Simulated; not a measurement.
Candidates compared on computed values. A cold calorimeter or bolometer resolves small energies when its absorber holds little heat, and in an insulator that falls as (T/Θ)³.

The yardstick is α-quartz SiO2. A cube of 5 mm edge at 1 K; all rows have a gap at this level.

Where the numbers come from: Debye temperature: r²SCAN, elastic tensor, Hill average; volume per atom, density: r²SCAN, relaxed cell.

Runs started from generated or typed cells of the structure named: AlAs; 3C-SiC; AlSb. Spin–orbit coupling is left out unless named.

```csv
crystal,Debye temperature (K),V (Å³/atom),density (g/cm³)
AlAs (zinc blende),406,22.88,3.70
3C-SiC,1190,10.33,3.22
AlSb (zinc blende),298,29.46,4.19
AgBr (rock salt),146,24.20,6.44
AgI (zinc blende),97.9,35.55,5.48
"α-quartz SiO2, reference",572,12.62,2.64
```

Model: C per volume = 1944 J/(K·mol)(T/Θ)³/(0.6022 V) = 3228 (T/Θ)³/V; thermodynamic noise = √(k_B T² C_total); relative noise = noise/noise_ref.

### Question
Work out C, noise and relative noise for AgI.

### Answer

1. C = 3228 × (1/97.9)³/35.55 = 9.677e-5 J/K per cm³
2. noise: 1 × √(1.3806×10⁻²³ × 9.677e-5 × 0.125)/1.602×10⁻¹⁹ = 80670 eV
3. relative noise: 80670/9588 = 8.4

### Question
Which order results for relative noise (lowest first)?

### Answer
The same steps for every row:

| crystal | C (J/K per cm³) | noise (eV) | noise (relative) |
|---|---|---|---|
| AlAs (zinc blende) | 2.108e-6 | 11910 | 1.24 |
| 3C-SiC | 1.854e-7 | 3531 | 0.37 |
| AlSb (zinc blende) | 4.140e-6 | 16690 | 1.74 |
| AgBr (rock salt) | 4.286e-5 | 53680 | 5.6 |
| AgI (zinc blende) | 9.677e-5 | 80670 | 8.4 |
| α-quartz SiO2, reference | 1.367e-6 | 9588 | 1.00 |

By relative noise (lowest first): 3C-SiC (0.37 ± 0.022), α-quartz SiO2 (1.00 ± 0.060), AlAs (1.24 ± 0.075), AlSb (1.74 ± 0.10), AgBr (5.6 ± 0.34), AgI (8.4 ± 0.51). The ± follows from allowances picked for this note (Debye temperature 4 %, volume per atom 1 %), carried to first order and added in quadrature, each row's own inputs moving alone; ≈ joins neighbours closer than their two ± added in quadrature. On this figure 1 of 5 candidates do clearly better than the reference.

### Question
How does Debye temperature go with density in this set, and what is the usual reason?

### Answer
Debye temperature falls with density in these rows (rank correlation −0.89 over 6 rows). The usual reason: dense absorbers stop radiation well, but heavy atoms slow sound and lower Θ.

Θ comes from averaged elastic constants. Free carriers, two-level defects, nuclear spins and metal films add heat capacity that the Debye law lacks. Where several phases of a formula are at hand, those over 0.1 eV/atom above the lowest were not drawn (by r²SCAN where it compared them, else by the largest value; a layered or molecular lowest phase counts only with a dispersion term); other phases could lie lower still. Rows were sampled with a lean to familiar crystals, related or not, whatever their agreement with measurement; tables with many equal figures were not kept. Limits of the draw: gap over 1 eV but for Si, Ge and GaAs, no magnets; for moduli and speeds, an anisotropy index under 2.5, no layered crystals; no unfamiliar magnets, and cubic perovskites only if shown or known to be stable. As a rule kept out of such tables: 4f compounds, open-shell compounds run without a Hubbard term, cells found unstable in the tests at hand, cells close to a higher symmetry, and runs set to a pressure or over 12 % in volume from the crystal's fullest run.
